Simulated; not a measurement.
Ta2O5 (space group Pmmm)

```yaml
crystal:
  lattice:
    - [3.67000, 0.00000, 0.00000]
    - [0.00000, 3.85904, 0.00000]
    - [0.00000, 0.00000, 6.43338]
  atoms:
    - { symbol: O, position: [0.00000, 0.00000, 0.32075] }
    - { symbol: O, position: [0.00000, 0.00000, 0.67925] }
    - { symbol: O, position: [0.50000, 0.50000, 0.50000] }
    - { symbol: Ta, position: [0.50000, 0.00000, 0.50000] }
    - { symbol: O, position: [0.50000, 0.00000, 0.00000] }
    - { symbol: Ta, position: [0.00000, 0.00000, 0.00000] }
    - { symbol: O, position: [0.00000, 0.50000, 0.00000] }
```

The slice is a (010) plane (indices of the conventional cell) through the point (0.000, 0.000, 0.000) (fractional), spanned by u = [100] and v = [001] in vectors of this cell: u (3.67 Å) and v (6.43 Å, at 90° to u). It covers one period; positions are fractions (u, v).

The numbers are results of PBEsol (plane waves to 420 eV, PAW, scalar-relativistic), not measurements. k mesh 7×7×4. Near the nuclei the fields are pseudised (PAW); where an atom keeps semicore shells as valence, they peak there. Spin-orbit coupling is left out, though Ta is heavy. Ta2O5 is run without spin polarisation. Ta2O5 was relaxed with its symmetry unable to fall. The relaxation of Ta2O5 began in Pccm and ended in this group.

Question: Around which element is the density of the highest valence band (whole band, smooth part) largest on this plane?

Answer: O. Mean over a disc round each atom, of radius 0.45 times the shortest bond: O 0.012, Ta 0.002 e/Å³.

Question: Around which element is the density of the lowest conduction band (whole band as if filled, smooth part) largest on this plane?

Answer: Ta. Mean over a disc round each atom, of radius 0.45 times the shortest bond: Ta 0.139, O 0.025 e/Å³.

Question: What is the valence density on the shortest O–Ta line in this plane (1.84 Å), at its minimum between the atoms?

Answer: 1.27 e/Å³.

Question: Predict the map of the electron localisation function (ELF) on the slice.

Answer: 
```
|xxxx8866227799xxxxxx9977226688xx|
|88888855116699998899996611558888|
|88885522115588999999885511225588|
|33221100002255777777552200001122|
|44333311000011334433110000113333|
|99998855220000000000000022558899|
|99999988552200000000002255889999|
|xxxx99997733000000000033779999xx|
|xxxx99997733000000000033779999xx|
|xxxx99996611113344331111669999xx|
|99999988332266888888662233889999|
|99998844226699887788996622448899|
|33332211227788xxxxxx887722112233|
|00000000228877xxxxxx778822000000|
|33332211227788xxxxxx887722112233|
|99998844226699887788996622448899|
|99999988332266888888662233889999|
|xxxx99996611113344331111669999xx|
|xxxx99997733000000000033779999xx|
|xxxx99997733000000000033779999xx|
|99999988552200000000002255889999|
|99998855220000000000000022558899|
|44333311000011334433110000113333|
|33221100002255777777552200001122|
|88885522115588999999885511225588|
|88888855116699998899996611558888|
|xxxx8866227799xxxxxx9977226688xx|
|xxxx8877227799xxxxxx9977227788xx|
```
Scale: ten equal steps from 0.02 (start of '0') to 0.83 (end of '9'), in the order '0123456789'. Values: electron localisation function (ELF). The map has 16 points along u (two characters each, u = 0 at the left) and 28 along v (v = 0 in the bottom row). Points within 0.4 Å of a nucleus are blanked (x), as the pseudised field means little there.
